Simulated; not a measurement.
Values for one crystal, relaxed and computed with PBEsol (plane waves, PAW); other levels are named.

- Volume per atom = 13.82 Å³
- Electronic character = metallic (no gap)
- Zone-centre stability = no imaginary mode at Γ
- Bulk modulus (Birch–Murnaghan fit) = 1210 kbar
- Mechanical stability = unstable (C has a negative eigenvalue)
- Highest zone-centre frequency = 286 cm^-1
- Pressure derivative B′ = 4.3

### Question
Which of these materials gives this?
A. TaAl, L1₀ or tetragonal B2
B. ZrMo, rock salt
C. AlPt, rock salt
D. AlNi, rock salt

### Answer
D, AlNi, rock salt

Space group Fm-3m (rock salt). The start of the workflow was typed in or built on a structure type; neither database checked (COD, Materials Project) lists it. It is not the phase usual at ambient conditions (space group No. 221). The PBEsol relaxation kept the symmetry of its start. The workflow began spin-polarised and lost its moments. As this level gives no gap, phonon frequencies hold no LO–TO term and depend on the k-mesh and smearing (Fermi–Dirac, 0.1 eV here).

Potentials: the earlier of the program's two PAW sets. The files were generated under PBE; for other functionals the program regenerates the frozen cores, and for LDA and PBEsol the local potential too.
